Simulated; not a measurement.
A run. Input:

Input:
```yaml
crystal:
  lattice:
    - [0.0, 2.546850742, 2.546850742]
    - [2.546850742, 0.0, 2.546850742]
    - [2.546850742, 2.546850742, 0.0]
  atoms:
    - { symbol: Cr, position: [0.0, 0.0, 0.0] }
    - { symbol: Cr, position: [0.25, 0.25, 0.25] }
kpoints:
  mp_grid: { grid: [14, 14, 14] }
  band_path:
    path:
      - [[0.0, 0.0, 0.0], [0.5, 0.0, 0.5], [0.625, 0.25, 0.625]]  # Γ-X-U
      - [[0.375, 0.375, 0.75], [0.0, 0.0, 0.0], [0.5, 0.5, 0.5], [0.5, 0.25, 0.75], [0.5, 0.0, 0.5]]  # K-Γ-L-W-X
    npoints: 18
basis: { xc_grid: 2 }
hamiltonian:
  xc: pbe
  pseudopotentials: { kind: paw }
scf:
  n_extra_bands: 8
  convergence: { dr2_threshold: 0.0000000001 }
  occupations: { method: gaussian, width: 0.1 }
checkpoint: { write: metal.run }
output:
  forces: true
  stress: true
  eigenvalues: true
  cutoff_correction: 700 eV
  dos:
    e_range: [-15.0, 12.0]
    de: 0.05
    nscf_kmesh: { grid: [21, 21, 21] }
    projected: { site_lists: { cell: [Cr] } }
```

Output (shortened):

```
Pseudopotential: Cr, paw, valence charge 14
Functional definition: PBE
Crystal: 2 atoms, lattice volume = 33.040 Å³
Basis set: ecut = 420 eV, 645 PW (Γ), exchange–correlation on 50×50×50 points (8 copies of the dense FFT grid, shifted against one another)
Bands: 22, of which v1, the nominal top of the filled ones, is band 14 counted from 1 (13 counted from 0)
Symmetry: 48 space group operations
Space group: Fd-3m (ITA 227), of the structure as read, at distance tolerance 3.2e-5 Å
k-points: 104 of 2744
SCF iter   1: F=—  HF=-6751.147108 eV  |F-HF|=—  |Δ(HF+E_count)|=         —  Δρ=6.39e-3  dr2=7.44e-3  ethr=1.77e-3  ⟨swp⟩=3.3  Hψ=8699  notcnv=0
preconditioner: auto → Kerker (q_TF=auto, 2.654 Å⁻¹)
SCF iter   2: F=—  HF=-6751.148489 eV  |F-HF|=—  |Δ(HF+E_count)|=   1.38e-3  Δρ=3.55e-3  dr2=2.22e-3  ethr=2.66e-5  ⟨swp⟩=1.0  Hψ=3120  notcnv=0
SCF iter   3: F=—  HF=-6751.149230 eV  |F-HF|=—  |Δ(HF+E_count)|=   7.41e-4  Δρ=6.89e-4  dr2=1.14e-4  ethr=7.92e-6  ⟨swp⟩=1.0  Hψ=2056  notcnv=0
SCF iter   4: F=—  HF=-6751.149263 eV  |F-HF|=—  |Δ(HF+E_count)|=   3.33e-5  Δρ=2.53e-4  dr2=2.88e-5  ethr=4.08e-7  ⟨swp⟩=2.7  Hψ=3464  notcnv=0
SCF iter   5: F=—  HF=-6751.149259 eV  |F-HF|=—  |Δ(HF+E_count)|=   4.94e-6  Δρ=6.01e-5  dr2=1.52e-6  ethr=1.03e-7  ⟨swp⟩=2.0  Hψ=2409  notcnv=0
SCF iter   6: F=—  HF=-6751.149252 eV  |F-HF|=—  |Δ(HF+E_count)|=   6.44e-6  Δρ=1.50e-5  dr2=6.55e-8  ethr=5.43e-9  ⟨swp⟩=2.0  Hψ=2592  notcnv=0
SCF iter   7: F=—  HF=-6751.149252 eV  |F-HF|=—  |Δ(HF+E_count)|=   2.61e-8  Δρ=2.91e-6  dr2=2.15e-9  ethr=2.34e-10  ⟨swp⟩=2.3  Hψ=2518  notcnv=0
SCF iter   8: F=-6751.149252 eV  HF=-6751.149252 eV  |F-HF|=2.27e-11  |Δ(HF+E_count)|=   1.07e-9  Δρ=3.72e-7  dr2=2.39e-11  ethr=1.00e-12  ⟨swp⟩=5.5  Hψ=8742  notcnv=0
SCF 1 converged in 8 iterations: F = -6751.149252 eV  dr2 = 2.39e-11
NSCF: frozen V_eff on 110 k-points
NSCF: frozen V_eff on 286 k-points
SCF converged after 8 iterations
Free energy (F): -6751.149252 eV
Harris-Foulkes:  -6751.149252 eV  (|F-HF|=2.27e-11)
Internal energy: -6751.128892 eV  (E = F + TS)
E sigma→0 (E₀):  -6751.139072 eV
Entropy (-TS):   -0.020360 eV (-10.180 meV/atom)
Estimated correction to a cutoff of 700 eV: -0.005064 eV
Fermi energy:    12.180531 eV
--- Per-component energies (eV) ---
  E_band       = -465.971933
  E_kinetic    = 690.902490
  E_local      = -3423.429632  (includes V_loc(G=0)·N_el)
  E_nonlocal   = 169.157529
  E_hartree    = 1472.602652
  E_xc         = -276.402033
  E_vxc        = -352.375443  (∫ρ·V_xc dr)
  E_paw        = -2399.230602  (= ΣΔE_a)
  E_vpaw       = -495.432800  (= ΣTr[D̂ρ^β])
  E_aug_tail   = 0.000875  (compensation charges beyond the density's cutoff)
  E_ewald      = -2984.730169
  E_smearing   = -0.020360  (= −TS)
  E_closure    = 0.000000  (closes the sum)
  Σ components = -6751.149252   (vs F -6751.149252, Δ=0.00e0)
  [band-id]    e_kinetic+e_local+e_nonlocal+2·e_hartree+e_vxc+e_vpaw+e_augmentation_tail = -465.971679   (vs E_band -465.971933, Δ=2.54e-4)
--- Forces (eV/Å), atoms counted from 1 ---
  atom   1  Cr     0.00000000     0.00000000     0.00000000
  atom   2  Cr     0.00000000     0.00000000     0.00000000
  max |Σ_I F_I| component: 1.48e-16 eV/Å
--- Stress (GPa, compression-positive) ---
       -0.000010       0.000000       0.000000
        0.000000      -0.000010       0.000000
        0.000000       0.000000      -0.000010
  P = ⅓ Tr σ =  0.0000 GPa ( 0.000 kbar)
--- Band table (eV; the first three rows and the last of 104) ---
  k-point 0: bands = ["-58.9043", "-58.3303", "-30.4449", "-30.4449", "-30.4449", "-29.6404", "-29.6404", "-29.6404", "6.5176", "10.6525", "10.6525", "11.1243", "11.1243", "11.1243", "13.2591", "13.2591", "13.2591", "15.3259", "15.3259", "26.1310", "26.1310", "26.1310"]
  k-point 1: bands = ["-58.8990", "-58.3358", "-30.4503", "-30.4503", "-30.4450", "-29.6412", "-29.6349", "-29.6349", "6.6178", "10.5918", "10.5918", "11.1289", "11.2175", "11.2175", "13.1770", "13.2487", "13.2487", "15.3234", "15.3234", "24.4567", "25.6603", "25.6603"]
  k-point 2: bands = ["-58.8836", "-58.3518", "-30.4650", "-30.4650", "-30.4452", "-29.6431", "-29.6200", "-29.6200", "6.9122", "10.4998", "10.4998", "11.1499", "11.3874", "11.3874", "12.9389", "13.2382", "13.2382", "15.3118", "15.3118", "22.5818", "25.0440", "25.0440"]
  k-point 103: bands = ["-58.6201", "-58.6201", "-30.6451", "-30.6451", "-30.0457", "-30.0457", "-29.4448", "-29.4448", "9.5936", "9.5936", "11.5190", "11.5190", "12.1325", "12.1325", "12.5128", "12.5128", "15.4766", "15.4766", "16.4132", "16.4132", "16.7109", "16.7109"]
```

Cost: about 16 core-seconds (a rough figure) on shared cores.

The start of the workflow was typed in or built on a structure type; neither database checked (COD, Materials Project) lists it. It is not the phase usual at ambient conditions (space group No. 229). The cell was relaxed with PBE under the symmetry of its start; its stability against distortions is not shown here. No spin polarisation was allowed.

Potentials: the later of the program's two PAW sets.

The program is a plane-wave DFT code.
